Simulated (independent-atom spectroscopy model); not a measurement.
Calculated: specular X-ray reflectivity by Parratt recursion with Névot-Croce roughness and Henke factors; no beam divergence or background; θ is the grazing angle of incidence, not 2θ. Photon energy 10000 eV (λ = 1.2398 Å).

Task: A film of HfN lies on Si (density 2.33 g/cm³, roughness 0.56 nm). What thickness, density and surface roughness give this curve?

```
θ (°)  log₁₀ R
  0.1    -0.04
 0.15    -0.07
  0.2    -0.14
 0.25    -0.23
  0.3    -0.36
 0.35    -0.52
  0.4    -0.74
 0.45    -1.03
  0.5    -1.40
 0.55    -1.88
  0.6    -2.58
 0.65    -3.43
  0.7    -2.99
 0.75    -2.69
  0.8    -2.61
 0.85    -2.64
  0.9    -2.76
 0.95    -2.96
    1    -3.25
 1.05    -3.66
  1.1    -4.33
 1.15    -5.96
  1.2    -4.70
 1.25    -4.26
  1.3    -4.11
 1.35    -4.09
  1.4    -4.16
 1.45    -4.31
  1.5    -4.54
 1.55    -4.86
  1.6    -5.34
 1.65    -6.15
  1.7    -6.60
 1.75    -5.91
  1.8    -5.64
 1.85    -5.55
  1.9    -5.57
 1.95    -5.67
    2    -5.84
 2.05    -6.09
```

Result: The curve was made with thickness 6.48 nm, density 11.83 g/cm³ and roughness 0.67 nm. In a fit the fringe spacing fixes the thickness, the fringe contrast, and the critical angle where the film's is the higher one, the density, and the decay at high angle the roughness. Three successive clear minima on this grid, from 0.65° to 1.7°, give λ/(2Δsin θ) ≈ 6.8 nm without a refraction correction.
